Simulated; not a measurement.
FeCo:
```
FeCo
1.0
    2.80025     0.00000     0.00000
    0.00000     2.80025     0.00000
    0.00000     0.00000     2.80025
Fe Co
1 1
Cartesian
  0.00000   0.00000   0.00000
  1.40013   1.40013   1.40013
```
The run is spin-polarised; directions of the spins, atom by atom: ↑ ↑.

Relaxed with PBEsol. Special points in fractions of this cell's reciprocal vectors: Γ (0.000, 0.000, 0.000); X (0.000, 0.500, 0.000); M (0.500, 0.500, 0.000); R (0.500, 0.500, 0.500).

Task: List the band energies nearest the Fermi level at these points for the unnamed program at the PBEsol level (PAW).

Result: In eV from the Fermi level; about four levels below and three above (degenerate sets whole), none deeper than 8.9 eV; … stands for higher levels left out; points with the same levels are listed once.

```
k                                  below                     above
---  -----------------------------------  ------------------------
Γ ↑        -1.93 -1.93 -0.78 -0.78 -0.78            9.22 9.22 9.22
X ↑              -2.01 -2.00 -0.84 -0.46             16.40 16.40 …
M ↑              -0.51 -0.51 -0.33 -0.33               6.42 6.62 …
R ↑              -1.86 -1.86 -1.56 -1.56            7.84 7.84 7.84
Γ ↓        -3.88 -3.88 -1.26 -1.26 -1.26  0.75 0.75 1.63 1.63 1.63
X ↓        -1.21 -1.21 -0.39 -0.36 -0.36            0.69 1.18 2.16
M ↓              -2.49 -2.49 -0.13 -0.13            0.46 0.51 0.79
R ↓  -2.81 -2.81 -2.81 -2.43 -2.43 -2.43       0.55 0.55 1.55 1.55
```

Space group Pm-3m (CsCl type). Symmetry was held in the PBEsol relaxation. Magnetic state: ferromagnetic, chosen from 5 collinear starts compared on coarse meshes (ties went to the first, and starts can fall back to one state), not a proven ground state. Textbook magnetic order: ferromagnetic.

Potentials: the earlier of the program's two PAW sets. The files were generated under PBE; for other functionals the program regenerates the frozen cores, and for LDA and PBEsol the local potential too.
